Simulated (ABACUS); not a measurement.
ABACUS run on Pt (Fm-3m, 4 atoms in the cell; from Materials Project mp-126, changed as shown): self-consistent single point.

All values come from this method and carry its errors: LDA (PW92), numerical atomic orbitals SZP (confined pseudo-atomic orbitals with Gaussian additions; energy shift 0.01 Ry), PseudoDojo 0.4 standard norm-conserving LDA (tails mended) pseudopotentials in ABACUS.

The change in words: lattice scaled by 0.98. Reference geometry (Fm-3m):
```xyz
4
Lattice="3.9432 0.0000 0.0000 0.0000 3.9432 0.0000 0.0000 0.0000 3.9432" Properties=species:S:1:pos:R:3 pbc="T T T"
Pt     0.0000     0.0000     0.0000
Pt     0.0000     1.9716     1.9716
Pt     1.9716     0.0000     1.9716
Pt     1.9716     1.9716     0.0000
```

Reference input (self-consistent single point, DFT, LDA (PW92), numerical atomic orbitals SZP (confined pseudo-atomic orbitals with Gaussian additions; energy shift 0.01 Ry), PseudoDojo 0.4 standard norm-conserving LDA (tails mended) pseudopotentials): basis = SZP numerical atomic orbitals, energy shift 0.01 Ry; KPT = Gamma 8 8 8 0 0 0; basis_type = lcao; dft_functional = PWLDA; ecutwfc = 100 Ry; smearing_method = fd; smearing_sigma = 0.00734986 Ry; potentials = PseudoDojo 0.4 standard norm-conserving LDA (tails mended); symmetry = 1; symmetry_prec = 1e-05; ks_solver = scalapack_gvx; scf_nmax = 100. This run's input differs from it in these lines:

```diff
@@ -32,5 +32,5 @@
 LATTICE_VECTORS
-   3.9431500000    0.0000000000    0.0000000000
-   0.0000000000    3.9431500000    0.0000000000
-   0.0000000000    0.0000000000    3.9431500000
+   3.8642870000    0.0000000000    0.0000000000
+   0.0000000000    3.8642870000    0.0000000000
+   0.0000000000    0.0000000000    3.8642870000
 
@@ -43,5 +43,5 @@
    0.0000000000    0.0000000000    0.0000000000 1 1 1
-   0.0000000000    3.7257367842    3.7257367842 1 1 1
-   3.7257367842    0.0000000000    3.7257367842 1 1 1
-   3.7257367842    3.7257367842    0.0000000000 1 1 1
+   0.0000000000    3.6512220485    3.6512220485 1 1 1
+   3.6512220485    0.0000000000    3.6512220485 1 1 1
+   3.6512220485    3.6512220485    0.0000000000 1 1 1
 # file: KPT
```

Log, with long lists cut:

```
 SELF-CONSISTENT
 -------------------------------------------

                  longest orb rcut (Bohr) = 6.9
   longest nonlocal projector rcut (Bohr) = 1.94
                     search radius (Bohr) = 17.7

                          real space grid = [ 48, 48, 48 ]
                                 init_chg = atomic

 LCAO ALGORITHM --------------- ION=   1  ELEC=   1--------------------------------

 Density error is 0.0463408612534
 E_KohnSham     -1045.4347064437     -14223.8688945911
 E_Fermi        1.8877452908         25.6840923273

 LCAO ALGORITHM --------------- ION=   1  ELEC=   2--------------------------------

   [... lines left out ...]

   [... 5 blocks of this kind left out ...]

 LCAO ALGORITHM --------------- ION=   1  ELEC=   8--------------------------------

 Density error is 1.88395512552e-07
 E_KohnSham     -1045.4283353805     -14223.7822118292
 E_Fermi        1.8091451309         24.6146822890

 LCAO ALGORITHM --------------- ION=   1  ELEC=   9--------------------------------

 Density error is 1.51685083977e-08
 E_KohnSham     -1045.4283353804     -14223.7822118281
 E_KS(sigma->0) -1045.4206735706     -14223.6779675583
 E_entropy(-TS) -0.0153236195        -0.2084885395
 E_Fermi        1.8091447232         24.6146767424
 charge density convergence is achieved
 final etot is -14223.782212 eV
 EFERMI = 24.614676742 eV

 STATE ENERGY(eV) AND OCCUPATIONS    NSPIN == 1
   [... 43 lines left out ...]

 TOTAL-FORCE (eV/Angstrom)
                       Pt1         0.0000000000         0.0000000000         0.0000000000
                       Pt2         0.0000000000         0.0000000000         0.0000000000
                       Pt3         0.0000000000         0.0000000000         0.0000000000
                       Pt4         0.0000000000         0.0000000000         0.0000000000

 TOTAL-STRESS (KBAR)
       100.3217984935         0.0000000000        -0.0000000000
         0.0000000000       100.3217984935        -0.0000000000
         0.0000000000        -0.0000000000       100.3217984935
 TOTAL-PRESSURE: 100.321798 KBAR

 --------------------------------------------
 !FINAL_ETOT_IS -14223.7822118280546420 eV
 --------------------------------------------
```

The run converged in 9 iterations. Against the reference run the free energy falls by 3.0 meV/atom and the pressure goes from -9.58 to 10.03 GPa.

The atom-centred basis is finite, which shifts total energies and pressures against plane waves. A single-zeta basis is rough, for pressures and forces above all. The structure comes from a collection of computed structures, made at another level of theory; the collection holds predicted forms beside known ones.

Cost on one core: roughly 12 core-seconds.

The atomic orbitals were generated for these runs; they are not ABACUS's published sets and were checked against plane waves on a few crystals only.

“Tails mended”: in these copies of the files the far tail of each local potential was reset to the Coulomb form.
